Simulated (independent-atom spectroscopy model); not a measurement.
# X-ray reflectivity of Hf / LiF / In / SiC

Simulated: specular X-ray reflectivity by Parratt recursion with Névot-Croce roughness and Henke factors; no beam divergence or background; θ is the grazing angle of incidence, not 2θ. Photon energy 8047.8 eV; layers from the top.

```
layer  density (g/cm³)  thickness (nm)  roughness of its top (nm)
   Hf            13.15            11.4                       0.13
  LiF             2.46            2.85                       0.59
   In             6.64            2.33                       0.55
  SiC             3.21       substrate                       0.78
```

(θ (°), log₁₀ R): (0.100, -0.02), (0.150, -0.02), (0.200, -0.03), (0.250, -0.05), (0.300, -0.07), (0.350, -0.10), (0.400, -0.16), (0.450, -0.30), (0.500, -0.55), (0.550, -1.03), (0.600, -2.06), (0.650, -1.77), (0.700, -1.38), (0.750, -1.38), (0.800, -1.64), (0.850, -2.29), (0.900, -3.90), (0.950, -2.38), (1.000, -2.09), (1.050, -2.12), (1.100, -2.36), (1.150, -2.85), (1.200, -3.39), (1.250, -3.18), (1.300, -2.96), (1.350, -2.93), (1.400, -2.99), (1.450, -3.09), (1.500, -3.21), (1.550, -3.36), (1.600, -3.55), (1.650, -3.65), (1.700, -3.59), (1.750, -3.50), (1.800, -3.46), (1.850, -3.51), (1.900, -3.65), (1.950, -3.85), (2.000, -4.03), (2.050, -4.03), (2.100, -3.91), (2.150, -3.83), (2.200, -3.84), (2.250, -3.94), (2.300, -4.13), (2.350, -4.29), (2.400, -4.31), (2.450, -4.21), (2.500, -4.16), (2.550, -4.18)

The reflectivity stays below one half from 0.5° on. Away from its ends the grid shows 6 minima deeper than 0.02 in log₁₀ R, and log₁₀ R is -4.2 at 2.55°.
